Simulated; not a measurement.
NiSb (CsCl type, Pm-3m), the unnamed program at the PBEsol level (PAW), all energies at zero smearing, with the estimated change up to a 700 eV cutoff added, with one set of potentials and settings (totals compare only within such a set). Cell of 2 atoms (1 Ni, 1 Sb): -12212.938 eV.

```tsv
element	reference phase	E (eV/atom)
Ni	Fm-3m, 1 atoms in the cell, spin-polarised	-5804.9838
Sb	R-3m, 2 atoms in the cell	-6408.1643
```

Formation energy per atom, worked out: (-12212.938 − 1×(-5804.9838) − 1×(-6408.1643))/2 = 0.105 eV/atom (10 kJ per mol of atoms), at 0 K, without zero-point energy or fitted corrections.

A made-up cell: these elements were put on the sites of a structure type; neither database checked (COD, Materials Project) lists it. COD files the formula under space group No. 194, so this cell is another polymorph or a model. Its standing as an ambient phase is unchecked. The PBEsol relaxation kept the symmetry of its start; of distortions, only those at the zone centre were tested. The workflow began spin-polarised and lost its moments. The references are the lowest solids computed at this level, not always the standard phases. Scalar-relativistic: spin–orbit coupling is off unless named, which matters more the heavier the elements.

Potentials: the earlier of the program's two PAW sets. The files were generated under PBE; for other functionals the program regenerates the frozen cores, and for LDA and PBEsol the local potential too.
